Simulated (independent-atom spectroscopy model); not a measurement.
Simulated: specular X-ray reflectivity by Parratt recursion with Névot-Croce roughness and Henke factors; no beam divergence or background; θ is the grazing angle of incidence, not 2θ. Photon energy 17479.3 eV (λ = 0.7093 Å).

Task: A film of InSb lies on SiC (density 3.21 g/cm³, roughness 0.95 nm). What thickness, density and surface roughness give this curve?

```csv
θ (°),log₁₀ R
0.07,-0.01
0.09,-0.02
0.11,-0.03
0.13,-0.11
0.15,-0.83
0.17,-1.14
0.19,-1.44
0.21,-2.00
0.23,-1.87
0.25,-2.10
0.27,-2.55
0.29,-2.47
0.31,-2.52
0.33,-2.88
0.35,-3.03
0.37,-2.94
0.39,-3.11
0.41,-3.42
0.43,-3.40
0.45,-3.39
0.47,-3.61
0.49,-3.82
0.51,-3.77
0.53,-3.82
0.55,-4.04
0.57,-4.16
0.59,-4.14
0.61,-4.23
0.63,-4.42
0.65,-4.50
0.67,-4.50
0.69,-4.61
0.71,-4.77
0.73,-4.83
0.75,-4.86
0.77,-4.98
0.79,-5.11
0.81,-5.16
0.83,-5.22
0.85,-5.34
0.87,-5.45
0.89,-5.51
0.91,-5.58
0.93,-5.69
0.95,-5.79
0.97,-5.86
0.99,-5.94
1.01,-6.05
1.03,-6.14
1.05,-6.22
```

Result: The curve was made with thickness 26.1 nm, density 4.97 g/cm³ and roughness 0.57 nm. In a fit the fringe spacing fixes the thickness, the fringe contrast, and the critical angle where the film's is the higher one, the density, and the decay at high angle the roughness. Three successive clear minima on this grid, from 0.41° to 0.57°, give λ/(2Δsin θ) ≈ 25 nm without a refraction correction.
